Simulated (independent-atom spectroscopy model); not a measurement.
Simulated: angle-resolved photoelectron peak ratio of a uniform film on a substrate, with effective attenuation lengths from TPP-2M inelastic mean free paths (nominal band gaps) corrected for elastic scattering by the single-scattering albedo, Dirac-Hartree-Slater cross sections, magic-angle geometry in the dipole approximation. Angles are from the surface normal. Film SnO₂ (6.86 g/cm³) on GaAs (5.32 g/cm³), photon energy 1253.6 eV, peaks Sn 3d5/2 (film) and As 3p3/2 (substrate).

Attenuation lengths: 1.19 nm for the film peak in the film, 1.61 nm for the substrate peak in the film and 1.98 nm in the substrate.

Question: The model is R = R∞·[1 − exp(−d/(L_f cos θ))]/exp(−d/(L_s cos θ)), with L_f and L_s the lengths of the film and substrate peaks in the film, and R∞ = 4.419 the ratio of the two bulk signals. How thick is the film?

| emission angle (°) | film/substrate ratio |
| --- | --- |
| 0 | 58.5 |
| 10 | 61.0 |
| 20 | 69.6 |
| 30 | 88.8 |
| 40 | 133 |
| 45 | 177 |
| 50 | 256 |

Answer: d = 4.2 nm. At normal emission 1 − exp(−d/L_f) = 0.971 and exp(−d/L_s) = 0.0733, which gives R ≈ 58.5.
